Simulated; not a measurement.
Data:

BaTiO₃:
```cif
data_BaO3Ti
_chemical_formula_sum 'Ba1 Ti1 O3'
_space_group_name_H-M_alt 'P 1'
_space_group_IT_number 1
_cell_length_a 3.98939
_cell_length_b 3.98939
_cell_length_c 3.98939
_cell_angle_alpha 89.866
_cell_angle_beta 89.866
_cell_angle_gamma 89.866
loop_
_space_group_symop_operation_xyz
  'x, y, z'
loop_
_atom_site_label
_atom_site_type_symbol
_atom_site_fract_x
_atom_site_fract_y
_atom_site_fract_z
_atom_site_occupancy
Ba1 Ba 0.00045 0.00045 0.00045 1
Ti1 Ti 0.51149 0.51149 0.51149 1
O1 O 0.48847 0.98221 0.48847 1
O2 O 0.48847 0.48847 0.98221 1
O3 O 0.98221 0.48847 0.48847 1
```

This is the PBEsol-relaxed structure. Tensors are given in Cartesian axes with z along the threefold polar axis, the body diagonal a + b + c of this cell.

Q: All from plane-wave PAW PBEsol, unless another level is named. Give the electronic dielectric constant ε∞ (DFPT).

A: 6.15 (xx = yy), 5.71 (zz).

Q: Give the Born charges (a third of the trace).

A: Ba +2.80, Ti +6.30, O -3.03 e.

Q: And the static dielectric constant ε0 (ions relaxed, cell fixed)?

A: 67.9 (xx = yy), 35.1 (zz).

Q: What about the static χ(2) component of largest magnitude?

A: -49 pm/V (zzz; the sign reverses with the polarisation).

Space group R3m. This is a known low-temperature phase of the composition, computed here at zero pressure and temperature. Symmetry was held in the PBEsol relaxation; its stability against distortions is not shown here. The run is not spin-polarised. Spin–orbit coupling is left out wherever it is not named.

Potentials: the earlier of the program's two PAW sets. The files were generated under PBE; for other functionals the program regenerates the frozen cores, and for LDA and PBEsol the local potential too.
